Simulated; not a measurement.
Au:
```yaml
crystal:
  lattice:
    - [4.41388, 0.00000, 0.00000]
    - [-2.20694, 3.82253, 0.00000]
    - [0.00000, 0.00000, 26.00000]
  atoms:
    - { symbol: Au, position: [0.33333, 0.66667, 0.50000] }
    - { symbol: Au, position: [0.66667, 0.33333, 0.50000] }
```
The layer is periodic in x and y and isolated along z.

Relaxed with r²SCAN+D4.

Problem. All from DFT-r²SCAN+D4 with PAW potentials, unless another level is named. Give the electronic character.

Solution. metallic.

Problem. What about the work function?

Solution. 5.87 eV.

Space group P6/mmm (flat honeycomb-type). The layer was typed in or built on a layer type; whether it exists free-standing was not checked. It is flat by the symmetry kept. Symmetry was held in the r²SCAN+D4 relaxation; whether a distortion lowers the energy is not shown. The pairwise dispersion correction was not fitted to metals. Spin–orbit coupling is left out, though gold is heavy and it can split bands that touch near the Fermi level.

Potentials: the later of the program's two PAW sets.
